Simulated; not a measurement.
Consider the following.

ZrS₃:
```xyz
8
Lattice="5.1942 0.0000 0.0000 0.0000 3.6501 0.0000 -0.9396 0.0000 9.8487" Properties=species:S:1:pos:R:3 pbc="T T T"
Zr     0.8288     2.7376     6.3083
Zr     3.4259     0.9125     3.5404
S      4.4693     2.7376     1.9709
S     -0.2146     0.9125     7.8778
S      0.8290     0.9125     4.4362
S      3.4256     2.7376     5.4124
S      1.8683     0.9125     7.8833
S      2.3863     2.7376     1.9654
```

This is the PBE-relaxed structure. Cartesian axes are those of the cell as given.

### Question
All from DFT-PBE with PAW potentials, unless another level is named. Give the formation energy from the elements (no fitted shifts).

### Answer
-1.24 eV/atom.

### Question
What about the smallest direct gap on the standard path?

### Answer
1.17 eV.

### Question
Next, the conduction-band minimum?

### Answer
at B (k = 0.000, 0.000, 0.500).

### Question
What about the valence-band maximum?

### Answer
off the standard path, at k = (0.208, 0.000, -0.026).

Space group P2_1/m. The first step of the workflow began from a Materials Project structure, measured or hypothetical; the Crystallography Open Database copy checked does not list it. Whether it is the stable phase at ambient conditions was not checked. Symmetry was held in the PBE relaxation; whether a distortion lowers the energy is not shown. No spin polarisation was allowed. A crystal of weakly bound layers computed without a dispersion correction: the cell and the soft elastic constants depend strongly on that. The references are the lowest solids computed at this level, not always the standard phases. Spin–orbit coupling is left out wherever it is not named.

Potentials: the later of the program's two PAW sets.
